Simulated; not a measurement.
Ba2N (space group R-3m)

```
Ba2N
1.0
    2.01055     1.16079     7.59491
   -2.01055     1.16079     7.59491
    0.00000    -2.32158     7.59491
Ba N
2 1
Direct
  0.73212   0.73212   0.73212
  0.26788   0.26788   0.26788
  0.00000   0.00000   0.00000
```

The slice is a (1 -1 0 2) plane (indices of the conventional cell) through the point (0.732, 0.732, 0.732) (fractional), spanned by u = [1 0 -1] and v = [010] in vectors of this cell: u (4.02 Å) and v (7.94 Å, at 90° to u). It covers one period; positions are fractions (u, v).

The numbers are results of PBE (plane waves to 420 eV, PAW, scalar-relativistic), not measurements. k mesh 14×14×14. Inside the PAW spheres the values are not all-electron values, and peaks at nuclei hang on which shells count as valence. Ba2N was relaxed with its symmetry unable to fall.

Q: Sketch the electrostatic potential energy of an electron, from the cell's mean on this plane as a map.

A: 
```
|xxxx  =*#*=  xxx|
|xxxx .+#%#+. xxx|
|xxx  -#%@%#-  xx|
|x   :*#@@@#*:   |
|   -+#%%@%%#+-  |
|==+**#######**+=|
|####**+===+**###|
|%%#*+-     -+*#%|
|%%#+:   x   :+#%|
|%#*-  xxxxx  -*#|
|#*+. xxxxxxx .+*|
|**=  xxxxxxx  =*|
|*+-  xxxxxxx  -+|
|*+-  xxxxxxx  -+|
|**=. xxxxxxx .=*|
|##+-  xxxxx  -+#|
|%#*+:       :+*#|
|%%##+-.   .-+##%|
|@@%%#*+===+*#%%@|
|@@@@%%#####%%@@@|
|@@@@@@%%%%%@@@@@|
|@@@@@@@@@@@@@@@@|
|@@@@@@@@@@@@@@@@|
|%%%%@@@@@@@@@%%%|
|**##%%@@@@@%%##*|
|--=+##%@@@%##+=-|
|   :+*#%%%#*+:  |
|x   :=*###*=:   |
|xxx  :+*#*+:  xx|
|xxxx  =***=  xxx|
|xxxx  -***-  xxx|
|xxxx  -*#*-  xxx|
```
Scale: ten equal steps from -2.00 (start of ' ') to 6.58 (end of '@'), in the order ' .:-=+*#%@'. Values: electrostatic potential energy of an electron, from the cell's mean, in eV. The map has 16 points along u (one character each, u = 0 at the left) and 32 along v (v = 0 in the bottom row). Points within 1 Å of a nucleus are blanked (x), as the pseudised field means little there. Values under -2 eV are set to -2. The zero, the cell's mean, hangs on the PAW cores.
